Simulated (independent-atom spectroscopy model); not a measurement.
Angle-resolved photoemission from 0.73 nm CeO₂ on SiC

Model calculation of the angle-resolved photoelectron peak ratio of a uniform film on a substrate, with effective attenuation lengths from TPP-2M inelastic mean free paths (nominal band gaps) corrected for elastic scattering by the single-scattering albedo, Dirac-Hartree-Slater cross sections, magic-angle geometry in the dipole approximation. Angles are from the surface normal. Film CeO₂ (6.47 g/cm³) on SiC (3.21 g/cm³), photon energy 9251.7 eV, peaks Ce 2p3/2 (film) and Si 1s (substrate).

Attenuation lengths: 4.38 nm for the film peak in the film, 8.43 nm for the substrate peak in the film and 11.2 nm in the substrate.

The ratio is R = R∞·[1 − exp(−d/(L_f cos θ))]/exp(−d/(L_s cos θ)), with L_f and L_s the first two lengths and R∞ = 2.274 the ratio of the bulk signals, which holds the third.

```
emission angle (°)  film/substrate ratio
                 0                 0.380
                10                 0.386
                20                 0.405
                30                 0.439
                40                 0.497
                45                 0.539
                50                 0.594
                55                 0.666
```
